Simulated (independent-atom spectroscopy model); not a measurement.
# Tl₂CN₂: electron backscattering and penetration

Material: Tl₂CN₂, density 6.999 g/cm³ (from a DFT-relaxed cell). Monte Carlo simulation with 6000 electron tracks, free-atom Dirac elastic cross sections and the Joy-Luo stopping power; no straggling, secondaries or channelling.

Beam tilt 60° from the normal.

```
beam (keV)  backscatter coefficient  mean exit energy / beam energy  depth holding 99 % of tracks (nm)  median deposition depth (nm)  radius holding 90 % of exits (nm)
         3                     0.56                            0.76                                 80                            18                                 45
        25                     0.61                            0.83                               1900                           470                               1000
        30                     0.62                            0.83                               2400                           630                               1300
```

Run: 0.98 s of CPU time on 1 thread of Intel(R) Xeon(R) Processor @ 2.60GHz (shared host), peak memory 0.87 GiB.
